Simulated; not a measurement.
InSe in space group P6_3/mmc (No. 194; In on 4f, Se on 4f) under volume change, DFT-r²SCAN+D4 with PAW potentials, shape and atoms relaxed at each volume.

```tsv
V (Å³/atom)	E − E(relaxed) (meV/atom)	P (GPa)	gap on the k-mesh (eV)
27.254	24.3	3.37	1.04
28.152	…	…	…
29.051	…	…	…
29.949	0.0	0.00	0.89
30.848	1.6	-0.55	0.93
31.746	5.6	-0.85	1.03
32.644	10.7	-0.99	1.15
```

**Question.** Some entries are withheld; supply them.

**Answer.** 
- 29.051, E − E(relaxed) (meV/atom): 2.1
- 29.051, P (GPa): 0.82
- 29.051, gap on the k-mesh (eV): 0.89
- 28.152, E − E(relaxed) (meV/atom): 9.7
- 28.152, P (GPa): 1.92
- 28.152, gap on the k-mesh (eV): 0.93

**Question.** What does a third-order Birch–Murnaghan fit give for V₀, B₀ and B′?

**Answer.** V₀ = 29.97 Å³/atom, B₀ = 21.2 GPa, B′ = 12.1.

Symmetry was held in the r²SCAN+D4 relaxation. Scalar-relativistic: spin–orbit coupling is off unless named, which matters more the heavier the elements.

Potentials: the later of the program's two PAW sets.
